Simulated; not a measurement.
Al₂C and its competing phases

Method: DFT PBE, scalar-relativistic, plane waves, PAW. All cells share a 420 eV cutoff and Γ-centred k meshes spaced at most about 0.3 Å⁻¹ (about 0.25 or finer for metals, 2π included). No spin polarisation.

Formation energies are uncorrected and refer to the elements' standard structures at the same level.

These are static total energies at zero pressure. The reference form of C is held partly by dispersion forces, which this level lacks.

The competitors are the elements and 1 reference phase of this chemical system (from databases or known types: Al4C3), relaxed at the same level; other known phases may be missing.

The candidate was reached from: M2X type. The sheet is periodic along a and b; c holds vacuum.

```
Al C
1.0
     3.11480    0.00000    0.00000
    -1.55740    2.69749    0.00000
     0.00000    0.00000   27.63983
Al C
2 1
Direct
  0.33333 0.66667 0.25146
  0.66667 0.33333 0.32741
  0.00000 0.00000 0.28944
```

Q: Where does it stand against these competitors?

A: Not stable. Its formation energy is 0.607 eV/atom. The lowest competing mixture at this composition is this:

| phase | space group | source | share of atoms | ΔE_f (eV/atom) |
| --- | --- | --- | --- | --- |
| Al | - | element | 0.2222 | 0.000 |
| Al4C3 | R-3m (No. 166) | COD | 0.7778 | -0.089 |

The mixture lies at -0.069 eV/atom, and the candidate lies 0.68 eV/atom above it. The rivals are bulk phases, so the margin includes the cost of making a free sheet.
